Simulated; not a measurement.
The energy that a pulse needs to warm a small volume, and the thermal time constant, scale with heat capacity per volume.

The reference row is SiO2 (P3₁21, hP9), α-quartz. The P3₂21 row is its mirror image, with the same properties by symmetry, so any small difference between the two is numerical. A cube of 20 nm edge is warmed by 100 K from 300 K, with the heat capacity held at its 300 K value. All rows have a gap.

Methods, by column: C_V, highest phonon, zero-point energy, vibrational entropy: r²SCAN, harmonic phonons over the whole zone; volume per atom: r²SCAN, relaxed cell.

Runs started from generated or typed cells of the structure named: Si; 4H-SiC. Spin–orbit coupling is left out unless named.

| crystal | C_V at 300 K (J/(K·mol of atoms)) | V (Å³/atom) | highest phonon (cm⁻¹) | zero-point energy (meV/atom) | vibrational entropy at 300 K (J/(K·mol of atoms)) |
|---|---|---|---|---|---|
| Si (diamond type) | 19.7 | 20.17 | 518 | 63 | 18.8 |
| SiO2 (P3₁21, hP9), reference | 14.7 | 12.62 | 1242 | 105 | 13.8 |
| 4H-SiC | 13.3 | 10.33 | 978 | 112 | 8.2 |
| sapphire (α-Al2O3) | 15.7 | 8.50 | 906 | 93 | 10.3 |
| SiO2 (P3₂21, hP9) | 14.7 | 12.62 | 1242 | 105 | 13.9 |
| CsBr (CsCl type) | 24.8 | 40.41 | 109 | 11 | 57.3 |

Working rules: share of the Dulong–Petit value = C_V/24.94; C per volume = C_V/(0.6022 V); energy = C per volume × edge³ × ΔT, with 1 nm³ = 10⁻²¹ cm³.

From the table, find share of 3R, heat capacity per volume and energy for SiO2 (P3₂21, hP9).


share of 3R: 100 × 14.7/24.94 = 59 %; heat capacity per volume: 14.7/(0.6022 × 12.62) = 1.934 J/(K·cm³); energy: 1.934 × 20³ × 100 × 10⁻⁶ = 1.5 fJ.

Put the candidates in order of heat capacity per volume, lowest first.

The same steps for every row:

| crystal | share of 3R (%) | C per volume (J/(K·cm³)) | energy (fJ) |
|---|---|---|---|
| Si (diamond type) | 79 | 1.622 | 1.3 |
| SiO2 (P3₁21, hP9), reference | 59 | 1.934 | 1.5 |
| 4H-SiC | 53 | 2.138 | 1.7 |
| sapphire (α-Al2O3) | 63 | 3.067 | 2.5 |
| SiO2 (P3₂21, hP9) | 59 | 1.934 | 1.5 |
| CsBr (CsCl type) | 99 | 1.019 | 0.82 |

By heat capacity per volume (lowest first): CsBr (1.019 ± 0.038), Si (1.622 ± 0.061), SiO2 (P3₁21, hP9) (1.934 ± 0.072) ≈ SiO2 (P3₂21, hP9) (1.934 ± 0.072), 4H-SiC (2.138 ± 0.080), sapphire (3.067 ± 0.11). The ± follows from allowances picked for this note (C_V 2 %, volume per atom 1 %, 3 % for the model), carried to first order and added in quadrature; ≈ joins neighbours closer than their two ± added in quadrature. On this figure 2 of 5 candidates do clearly better than the reference.

How does share of 3R vary with zero-point energy across these crystals?

Share of 3R falls with zero-point energy in these rows (rank correlation −1.00 over 6 rows). The usual reason: stiff, high-frequency modes are frozen out at room temperature.

Constant-volume harmonic values; C_P is higher, by little in stiff crystals and by several percent in soft ones. Where several phases of a formula are at hand, those over 0.1 eV/atom above the lowest were not drawn (by r²SCAN where it compared them, else by the largest value; a layered or molecular lowest phase counts only with a dispersion term); other phases could lie lower still. The rows are a sample and no shortlist: familiar crystals first, some related and some not, whatever their agreement with measurement; tables with many equal figures were not kept. Limits of the draw: crystals with a gap; no unfamiliar magnets, and cubic perovskites only if shown or known to be stable. As a rule kept out of such tables: 4f compounds, open-shell compounds run without a Hubbard term, cells found unstable in the tests at hand, cells close to a higher symmetry, and runs set to a pressure or over 12 % in volume from the crystal's fullest run.
